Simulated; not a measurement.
One stationary structure of NiSb. Space group P6₃/mmc (No. 194), NiAs type. These are PBEsol (plane waves to 420 eV, PAW, scalar-relativistic) values and carry that method's errors.

```xyz
4
Lattice="3.9171 0.0000 0.0000 -1.9585 3.3923 0.0000 0.0000 0.0000 5.0689" Properties=species:S:1:pos:R:3 pbc="T T T"
Ni     0.0000     0.0000     0.0000
Ni     0.0000     0.0000     2.5344
Sb     0.0000     2.2615     1.2672
Sb     1.9585     1.1308     3.8016
```

Estimate the magnetic moment that PBEsol returns for this input.

Zero (the starting moments vanished).

No spin polarisation in the result: the starting moments vanished. A magnetic state may lie lower.

The run could not lose the symmetry of its start; a randomly shaken copy of 4 atoms returns to this structure.

All atoms sit on sites fixed by symmetry, so only the cell could relax.
